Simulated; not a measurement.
Zincblende LuSb, relaxed with r2SCAN. Space group F-43m (No. 216), cubic; a = 6.804 Å in the conventional setting, 39.37 Å³ an atom. Around Lu lie 4 Sb at 2.95 Å; around Sb lie 4 Lu at 2.95 Å.

The axes x, y and z are those of this cell:
```
CELL_PARAMETERS angstrom
0.00000 3.40204 3.40204
3.40204 0.00000 3.40204
3.40204 3.40204 0.00000
ATOMIC_POSITIONS crystal
Lu 0.00000 0.00000 0.00000
Sb 0.25000 0.25000 0.25000
```

Unstrained: With PBE the gap is 1.550 eV and direct, at X. The r2SCAN gap is direct at X: 1.852 eV. HSE06 gives a direct gap of 2.214 eV at X. Meshes: PBE 6×6×6, r2SCAN 6×6×6, HSE06 4×4×4. Strains are changes of length per length. After each strain the atoms were relaxed again with r2SCAN within the symmetry that the strain leaves, so tilts or polar shifts that break it weren't tested; points keep the names that they have in the unstrained zone. These are computed values for a spin-unpolarised cell that may be hypothetical; none is a measurement.

(1) Apply biaxial -5.5 % in x and y, z held. How far does the gap move, against the unstrained cell?

(2) One strain changed the r2SCAN stress by xx +11.21, yy +11.21, zz +11.21 GPa (compression positive) and the gap by -0.312 eV (PBE), -0.299 eV (r2SCAN), -0.328 eV (HSE06). Which kind of strain was it, and roughly how large?

## Answers

(1) PBE: the gap goes from 1.550 to 1.145 eV (-0.405 eV). r2SCAN: the gap goes from 1.852 to 1.451 eV (-0.401 eV). The r2SCAN energy rises by 71.8 meV an atom.

(2) Isotropic -5.96 % on every length. The pattern of the stress gives the kind; the size needs the stiffness, so it is an estimate.

No spin-orbit coupling is included; it can move band edges with weight on the heavy atoms by tenths of an eV.

The meshes of the hybrids are coarse, so their gaps aren't converged to the digits shown.

Wall-clock times with 2 atoms in the input: PBE single point (3 runs), 3.2 to 5.8 s each; r2SCAN single point (3 runs), 8.6 to 13 s each; HSE06 single point (2 runs), 77 s to 2.3 min each. They ran on 2 to 4 threads (processor not recorded). Launch command of the longest: `dft run input.yaml --threads 4 --pin off --max-ram 3686MiB --backend cpu --events-out ev --progress --plain --runs-dir out`. This isn't a like-for-like benchmark. The program was a development build.
